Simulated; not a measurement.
A starting guess for GeSe:

```xyz
2
Lattice="0.0000 3.0120 3.0120 3.0120 0.0000 3.0120 3.0120 3.0120 0.0000" Properties=species:S:1:pos:R:3 pbc="T T T"
Se     4.5181     4.5181     4.5181
Ge     0.0000     0.0000     0.0000
```

Task: What pressure does DFT-PBE with PAW potentials find here?

Result: 7.3 GPa.

Task: Cell and atoms are relaxed under the start's symmetry. What changes?

Result: The volume grows by 17.1 % and the energy changes by -95 meV/atom; space group F-43m. Structure at the end of this first relaxation, on a coarse k-mesh:
```xyz
2
Lattice="0.0000 3.1750 3.1750 3.1750 0.0000 3.1750 3.1750 3.1750 0.0000" Properties=species:S:1:pos:R:3 pbc="T T T"
Se     4.7626     4.7626     4.7626
Ge     0.0000     0.0000     0.0000
```

A made-up cell: these elements were put on the sites of a structure type; neither database checked (COD, Materials Project) lists it. It is not the phase usual at ambient conditions (space group No. 62). Symmetry was held in the PBE relaxation; its stability against distortions is not shown here.

Potentials: the later of the program's two PAW sets.
